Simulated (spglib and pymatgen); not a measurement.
## Ta₂Si in I4/mcm

Space group I4/mcm (No. 140); a = b = 6.1755 Å, c = 5.0473 Å, α = β = γ = 90.00°

```json
[
 {"atom": "Ta", "site": "8h", "symmetry": "m.2m", "x": "0.1636", "y": "0.3364", "z": "0.0000"},
 {"atom": "Si", "site": "4a", "symmetry": "422", "x": "0.0000", "y": "0.0000", "z": "0.2500"}
]
```

Problem. How many optical modes are there at Γ, of which symmetry, and which show in IR and Raman spectra?

Solution. Point group 4/mmm, 6 atoms in the primitive cell, 18 modes. Γ = A1g + 2A2g + B1g + B2g + 2Eg + 2A2u + B1u + 3Eu. Acoustic: A2u + Eu. IR active: A2u + 2Eu. Raman active: A1g + B1g + B2g + 2Eg. Silent: 2A2g + B1u. (Labels as in phonopy's character tables, standard setting.)

Coordinates from mp-2783 of the Materials Project (computed, not measured). Worked out with spglib and pymatgen to 0.01 Å.
